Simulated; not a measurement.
A distorted cell of HgSe (zinc blende):

```
HgSe
1.0
    0.00000     3.06666     3.06666
    3.06666     0.00000     3.06666
    3.06666     3.06666     0.00000
Se Hg
1 1
Direct
  0.25000   0.25000   0.25000
  0.98983   0.98983   0.98983
```

These are PBEsol (plane waves to 420 eV, PAW, scalar-relativistic) values and carry that method's errors. k mesh 8×8×8 (Γ-centred), Fermi-Dirac smearing 0.05 eV. Energies are smeared free energies. Compression counts positive. With partly filled bands, energies and forces of such displacements shift with the k mesh and the smearing. At this level the bands of HgSe touch or barely overlap. HgSe was relaxed with its symmetry unable to fall. Spin-orbit coupling is left out, though Hg is heavy.

### Question
Predict the force on every atom, in eV/Å.

### Answer
| atom | Fx | Fy | Fz |
|---|---|---|---|
| Se1 | -0.154 | -0.154 | -0.154 |
| Hg2 | 0.154 | 0.154 | 0.154 |

### Question
What is the stress tensor (GPa)?

### Answer
```
    0.2     -0.7     -0.7
   -0.7      0.2     -0.7
   -0.7     -0.7      0.2
```
The pressure, a third of the trace, is 0.2 GPa.

### Question
In it atom 2 sits (-0.062, -0.062, -0.062) Å away from its relaxed site. What is its energy relative to the relaxed cell?

### Answer
16 meV/cell.

(A displaced cell: forces are minus the slopes of the energy, force constants its curvatures, and phonons follow from these.)
